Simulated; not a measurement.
Values for one crystal, relaxed and computed with PBEsol (plane waves, PAW); other levels are named.

- Volume per atom = 12.39 Å³
- Band gap = 2.08 eV (direct)
- Young's modulus = 210 GPa
- Pressure derivative B′ = 4.0
- Zone-centre stability = no imaginary mode at Γ
- Formation energy from the elements (no fitted shifts) = -0.15 eV/atom
- Highest zone-centre frequency (without LO–TO term) = 26.70 THz

**Question.** Pick the material that matches.
(A) AlN, rock salt
(B) ScAl3N4, P-6m2 (Pearson symbol hP8)
(C) Ge3N4, P6_3/m (Ge on 6h, N on 2c, N on 6h)
(D) AlBN2, P3m1 (B on 1b, N on 1b, Al on 1c, N on 1c)

**Answer.** C, Ge3N4, P6_3/m (Ge on 6h, N on 2c, N on 6h)

The cell was relaxed with PBEsol under the symmetry of its start. The references are the lowest solids computed at this level, not always the standard phases (solids in place of the gases). Scalar-relativistic: spin–orbit coupling is off unless named, which matters more the heavier the elements.

Potentials: the earlier of the program's two PAW sets. The files were generated under PBE; for other functionals the program regenerates the frozen cores, and for LDA and PBEsol the local potential too.
